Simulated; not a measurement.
## Hubbard U on the La 4f shell by linear response in 7 crystals

Plane waves and PAW to 420 eV, scalar-relativistic (no spin–orbit coupling). PBE, spin: none, one shot from U = 0, q mesh 2×2×2, projectors: all electron orthogonalised atomic.

| compound | space group | volume (Å³/atom) | k-mesh |
| --- | --- | --- | --- |
| LaAg | Pm-3m | 26.58 | 6×6×6 |
| LaBi | Fm-3m | 35.37 | 6×6×6 |
| LaBr | R-3m | 39.31 | 8×8×8 |
| LaC2 | I4/mmm | 16.95 | 10×10×10 |
| LaP | Fm-3m | 27.34 | 8×8×8 |
| LaPd3 | Pm-3m | 18.89 | 6×6×6 |
| LaTl | Pm-3m | 30.49 | 6×6×6 |

What U results?


```json
{"compound": "LaAg", "U (eV)": "3.27", "occupation in the last response cycle": "0.17", "χ0 (1/eV)": "-0.119", "χ (1/eV)": "-0.086"}
{"compound": "LaBi", "U (eV)": "4.18", "occupation in the last response cycle": "0.17", "χ0 (1/eV)": "-0.114", "χ (1/eV)": "-0.077"}
{"compound": "LaBr", "U (eV)": "3.63", "occupation in the last response cycle": "0.15", "χ0 (1/eV)": "-0.126", "χ (1/eV)": "-0.087"}
{"compound": "LaC2", "U (eV)": "3.87", "occupation in the last response cycle": "0.21", "χ0 (1/eV)": "-0.096", "χ (1/eV)": "-0.070"}
{"compound": "LaP", "U (eV)": "4.02", "occupation in the last response cycle": "0.18", "χ0 (1/eV)": "-0.086", "χ (1/eV)": "-0.064"}
{"compound": "LaPd3", "U (eV)": "3.36", "occupation in the last response cycle": "0.28", "χ0 (1/eV)": "-0.106", "χ (1/eV)": "-0.078"}
{"compound": "LaTl", "U (eV)": "3.51", "occupation in the last response cycle": "0.15", "χ0 (1/eV)": "-0.115", "χ (1/eV)": "-0.082"}
```

U runs from 3.3 to 4.2 eV. It comes from inverting the responses of all sites together, so it differs a little from 1/χ0 − 1/χ of the on-site terms shown. The q mesh wasn't varied here. Runs in doubt, unstable responses and runs with an antiparallel start are left out.

Caveats: a shell that carries U holds about half an electron or less, so its U is sensitive to the projectors and mainly moves empty levels; filled bands differ between k-points; the cell was built on a prototype listed for this compound, which may not be its ambient form (LaPd3, LaTl); the structure was taken from the Materials Project database, whose cells are computed, and wasn't matched to a measured crystal (LaBr).

Run times: 7 timed runs behind this (inputs of 2 to 4 atoms) needed 6.5 to 41 s of wall time each (median 9.1 s), on 4 threads of various AMD EPYC, Arm Neoverse and Intel Xeon processors. Launch command: `dft run input.yaml --threads 4 --pin off --max-ram 6144MiB --backend cpu --events-out ev --progress --plain --runs-dir out`. The hosts were shared, so the times are rough. The program was a development build.
